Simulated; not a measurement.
Problem. FeP4 in space group C222_1 (No. 20; Fe on 4b, P on 8c, P on 8c) is relaxed with LDA (plane waves, PAW). What lattice parameters of the conventional cell result?

Solution. a = 4.937 Å, b = 10.050 Å, c = 5.437 Å.

Problem. Give the free coordinates with the occupied sites.

Solution. In one choice of origin and axes:

```json
[
 {"atom": "Fe", "site": "4b", "symmetry": ".2.", "x": "0.0000", "y": "0.1752", "z": "0.2500"},
 {"atom": "P", "site": "8c", "symmetry": "1", "x": "0.3193", "y": "0.3160", "z": "0.1298"},
 {"atom": "P", "site": "8c", "symmetry": "1", "x": "0.2867", "y": "0.0194", "z": "0.1994"}
]
```

Problem. Is it a metal or does it have a gap at this level?

Solution. A gap of 0.82 eV, indirect.

The workflow started from a Materials Project entry (that database holds measured and hypothetical structures alike); the Crystallography Open Database files this formula in space group No. 20, but the cells were not matched. Whether it is the stable phase at ambient conditions was not checked. Symmetry was held in the LDA relaxation; phonons on a q-mesh show no instability. No spin polarisation was allowed.

Potentials: the later of the program's two PAW sets.
